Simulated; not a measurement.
A decomposition energy, worked out: TiAs4

Computed with DFT PBE, scalar-relativistic, plane waves, PAW. All cells share a 420 eV cutoff and Γ-centred k meshes spaced at most about 0.3 Å⁻¹ (about 0.25 or finer for metals, 2π included). Spin is collinear in cells that carry moments; the others ran without spin or lost their moments.

Formation energies are uncorrected and refer to the elements' standard structures at the same level.

These are static total energies at zero pressure. The reference form of As is held partly by dispersion forces, which this level lacks. The magnetic state reached may not be the lowest.

A trial sheet of TiAs4 (reached from: MB2-sandwich type; relaxed: layer group p6/mmm (No. 80), a = 4.447 Å, b = 4.447 Å, γ = 120.0°, thickness 3.01 Å between the outermost nuclei) has a formation energy of 0.203 eV/atom. It holds As–As nets (shortest 2.57 Å). At its composition the lowest mixture among the elements and 3 reference phases computed alike (others may be missing) consists of these:

```tsv
phase	source	ΔE_f (eV/atom)
As (solid)	element	-0.001
TiAs (P6_3/mmc)	Materials Project	-0.930
```

The lowest database cell of As (-0.001) lies slightly below the reference, hence the non-zero entry.

Q: Write the balanced decomposition and find its energy per atom, per formula unit and per mole of formula units.

A: Balancing Ti and As gives TiAs4 → 3 As + TiAs. The left side holds 5 atoms, and the products take 3/5 (As) and 2/5 (TiAs) of them. The mixture therefore lies at 3/5 × (-0.001) + 2/5 × (-0.930) = -0.373 eV/atom. The reaction energy is -0.373 − (0.203) = -0.576 eV/atom. Times 5 atoms that is -2.880 eV per TiAs4, and times 96.485 it is -278 kJ per mole of TiAs4. Decomposition is downhill, so the trial structure is unstable against this mixture. The rivals are bulk phases, so the margin includes the cost of making a free sheet.
